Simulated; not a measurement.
Ce:
```cif
data_Ce2
_chemical_formula_sum 'Ce2'
_space_group_name_H-M_alt 'P63/mmc'
_space_group_IT_number 194
_space_group_name_Hall '-P 6c 2c'
_cell_length_a 3.02122
_cell_length_b 3.02122
_cell_length_c 5.69408
_cell_angle_alpha 90.000
_cell_angle_beta 90.000
_cell_angle_gamma 120.000
loop_
_atom_site_label
_atom_site_type_symbol
_atom_site_symmetry_multiplicity
_atom_site_Wyckoff_symbol
_atom_site_fract_x
_atom_site_fract_y
_atom_site_fract_z
_atom_site_occupancy
Ce1 Ce 2 c 0.33333 0.66667 0.25000 1
```

Relaxed at zero pressure with LDA in a plane-wave PAW code.

Question: The volume is raised by 9 % and shape and atoms relax at that volume. What pressure results, and how do the axes share the change?

Answer: -3.4 GPa; a 4.5 %, b 4.5 %, c -0.1 %; the energy rises by 23 meV/atom.

Question: Give the new structure.

Answer: 
Space group P6₃/mmc (No. 194); a = 3.1559 Å, b = 3.1559 Å, c = 5.6880 Å, α = 90.00°, β = 90.00°, γ = 120.00°

```csv
atom,site,symmetry,x,y,z
Ce,2c,-6m2,0.3333,0.6667,0.2500
```

The phase is kept; no other phase was compared at this pressure.

Space group P6_3/mmc (hcp (Mg type)). The workflow started from an entry of the Crystallography Open Database (COD), which files this formula under 3 space groups. It is not the phase usual at ambient conditions (space group No. 225). The cell keeps a stress of up to 0.2 GPa. Symmetry was held in the LDA relaxation; whether a distortion lowers the energy is not shown. The workflow began spin-polarised and lost its moments. The volume moved by -35 % from the start of the relaxation. This large collapse from the filed cell comes from the method: LDA without a U lets the 4f electrons take part in bonding, as in the dense α phase of cerium, while in the γ phase usual at ambient conditions they are localised and carry moments. The 4f shell is in the valence. No Hubbard U is applied. Axis ratios of metals converge slowly with the k-mesh, so a and c are less sure than the volume. Spin–orbit coupling is left out wherever it is not named.

Potentials: the later of the program's two PAW sets.
